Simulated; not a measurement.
Structures of HgSb: which is lowest?

Plane-wave DFT with scalar-relativistic PAW potentials, cutoff 420 eV, Γ-centred meshes chosen by cell and gap, Gaussian smearing with energies taken to zero width. Every cell was relaxed (cell and atoms) in a run of its own, within the symmetry of its start. Functional: PBEsol.

Relaxed structures (starts from databases or built by putting these elements on another compound's sites):
A. Pm-3m, 2 atoms in the computed cell, a = 3.667 Å; sites (symmetry × multiplicity) Sb m-3m × 1, Hg m-3m × 1; start: built
B. R-3m, 6 atoms in the computed cell, a = 4.158 Å, c = 10.357 Å; sites (symmetry × multiplicity) Hg -3m × 3, Sb -3m × 3; start: built

Problem. Rank them by energy. Could pressure change the order?

Solution.
| structure | group | E − E(lowest) (meV/atom) | V (Å³/atom) | gap on mesh (eV) |
| --- | --- | --- | --- | --- |
| B | R-3m | 0.0 | 25.84 | 0.00 |
| A | Pm-3m | 95 | 24.66 | 0.00 |

B is lowest, 95 meV/atom under A. A is denser by 1.18 Å³/atom, so pressure favours it: ΔE/ΔV, with ΔE in eV and 1 eV/Å³ = 160.2 GPa, gives about 13 GPa for equal enthalpy if both cells were rigid, a rough figure since the two compress differently. Other structures may lie lower than all of these, and vibrations aren't counted.

Spin-orbit coupling is left out, which matters for the bands of heavy elements.

Timing: of two timed runs behind this (PBEsol cell relaxation; inputs of 2 to 6 atoms), the shorter took 5.2 s of wall time and the longer 60 s, on one thread of Intel Xeon 6975P-C (Granite Rapids). Launch command: `dft run input.yaml --threads 1 --pin off --max-ram 2560MiB --backend cpu --events-out ev --progress --plain --runs-dir out`. The hosts were shared with other jobs. The program was a development build.
